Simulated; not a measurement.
NiGe:
Space group Pm-3m (No. 221); a = b = c = 2.9292 Å, α = β = γ = 90.00°

```tsv
atom	site	symmetry	x	y	z
Ni	1a	m-3m	0.0000	0.0000	0.0000
Ge	1b	m-3m	0.5000	0.5000	0.5000
```

Relaxed with PBEsol.

Question: Decompose the optical modes at the zone centre into irreducible representations, and say which are infrared and Raman allowed.

Answer: Point group m-3m: Γ_opt = T1u. Infrared: T1u. Raman: none.

Question: Assign frequencies (DFPT, the unnamed program at the PBEsol level (PAW)).

Answer: T1u 149 cm⁻¹.

The cell is a constructed one: a structure type filled with these elements; neither database checked (COD, Materials Project) lists it. COD files the formula under space group No. 62, so this cell is another polymorph or a model. Its standing as an ambient phase is unchecked. The cell was relaxed with PBEsol under the symmetry of its start; of distortions, only those at the zone centre were tested. The workflow began spin-polarised and lost its moments. As this level gives no gap, phonon frequencies hold no LO–TO term and depend on the k-mesh and smearing (Fermi–Dirac, 0.1 eV here).

Potentials: the earlier of the program's two PAW sets. The files were generated under PBE; for other functionals the program regenerates the frozen cores, and for LDA and PBEsol the local potential too.
